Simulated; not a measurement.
# Is this ScF stable against decomposition?

Level of theory: DFT PBE, scalar-relativistic, plane waves, PAW. All cells share a 420 eV cutoff and Γ-centred k meshes spaced about 0.3 Å⁻¹ or finer (0.25 for metals, 2π included). Spin is collinear in cells that carry moments; the others ran without spin or lost their moments.

Formation energies are uncorrected and refer to the elements' standard structures at the same level (F₂ as a molecule).

Temperature and zero-point effects are left out. No dispersion correction is applied, so the spacing and binding between layers, chains or molecules are poorly described (ScF R-3m). Another magnetic order may lie lower.

The competitors are the elements and 1 reference phase of this chemical system (from databases or known types: ScF3), relaxed at the same level; other known phases may be missing.

The candidate was reached from: a cell proposed by chemical analogy.

```
Sc F
1.0
     1.63680    0.94501    7.45979
    -1.63680    0.94501    7.45979
     0.00000   -1.89002    7.45979
Sc F
2 2
Direct
  0.72388 0.72388 0.72388
  0.27612 0.27612 0.27612
  0.10782 0.10782 0.10782
  0.89218 0.89218 0.89218
```

The lowest competing mixture at this composition:

```
phase      space group             source  share of atoms  ΔE_f (eV/atom)
   Sc                -            element          0.3333           0.000
 ScF3  Pm-3m (No. 221)  Materials Project          0.6667          -3.968
```

Task: What are the hull's energy here, the candidate's formation energy and its margin?

Result: The hull lies at -2.645 eV/atom, the weighted sum of the last column. The candidate has -2.485 eV/atom, which is 160 meV/atom above it. The candidate matches no cell in the subsets of the Crystallography Open Database and the Materials Project at hand. It is metastable at best. Phonons aren't part of this comparison. It carries parallel moments up to 0.3 μB.
